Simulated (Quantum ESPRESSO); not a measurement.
Field gradients of CdHClO from a PBE PAW density (pw.x of a modified build of Quantum ESPRESSO, JTH datasets) with the all-electron reconstruction of Petrilli and co-workers. The input of pw.x:

```
&CONTROL
  calculation = 'scf'
  prefix = 'x'
  pseudo_dir = './pseudo'
  outdir = './out'
  tprnfor = .true.
/
&SYSTEM
  ibrav = 0
  nat = 8
  ntyp = 4
  ecutwfc = 60
  ecutrho = 240
  occupations = 'fixed'
  nbnd = 30
/
&ELECTRONS
  conv_thr = 1e-11
/
ATOMIC_SPECIES
Cd 112.414 Cd.GGA_PBE-JTH.UPF
H 1.008 H.GGA_PBE-JTH.UPF
Cl 35.450 Cl.GGA_PBE-JTH.UPF
O 15.999 O.GGA_PBE-JTH.UPF
CELL_PARAMETERS angstrom
    3.734940033944     0.000000000000     0.000000000000
   -1.867470016972     3.234552951007     0.000000000000
    0.000000000000     0.000000000000    10.419540000000
ATOMIC_POSITIONS crystal
Cd     0.666667000000     0.333333000000     0.492190000000
Cd     0.333333666667     0.666666333333     0.992190000000
H      0.000000333333    -0.000000333333     0.322258941066
H      0.000000333333    -0.000000333333     0.822258941066
Cl     0.666667000000     0.333333000000     0.155740000000
Cl     0.333333666667     0.666666333333     0.655740000000
O      0.000000333333    -0.000000333333     0.413240000000
O      0.000000333333    -0.000000333333     0.913240000000
K_POINTS automatic
7 7 3 0 0 0
```
The cell was made here from a computed Materials Project entry: H3 and its equivalents moved by 0.04 Å along (0.00, 0.00, 1.00), space group kept. The parent is CdHClO in P6₃mc; whether this form has been observed was not checked. Stability against distortions was not tested.

Vzz is the sum of three terms, each taken along its main axis: the smooth valence density, the ions (nucleus and frozen core) with the augmentation charges of all other spheres, and the all-electron minus smooth density in the atom's own sphere. The split hangs on the datasets.  Cores are frozen. Against all-electron runs on small test molecules, this scheme's |Vzz| missed by −3 to +1 % on H, −3 to −9 % on Cl, −2 to +6 % on O. Cd had no test against all-electron runs.

```tsv
site	smooth valence density	ions and other spheres	own sphere	Vzz (a.u.)
Cd (atoms 1, 2)	0.118	-0.139	?	?
H (atoms 3, 4)	-1.442	1.953	?	?
Cl (atoms 5, 6)	-0.034	0.051	?	?
O (atoms 7, 8)	0.003	0.217	?	?
```

**Question.** What belongs in the gaps?

**Answer.** 
- Cd (atoms 1, 2), own sphere: 0.641
- Cd (atoms 1, 2), Vzz (a.u.): 0.621
- H (atoms 3, 4), own sphere: -0.004
- H (atoms 3, 4), Vzz (a.u.): 0.507
- Cl (atoms 5, 6), own sphere: 0.205
- Cl (atoms 5, 6), Vzz (a.u.): 0.222
- O (atoms 7, 8), own sphere: 0.644
- O (atoms 7, 8), Vzz (a.u.): 0.864
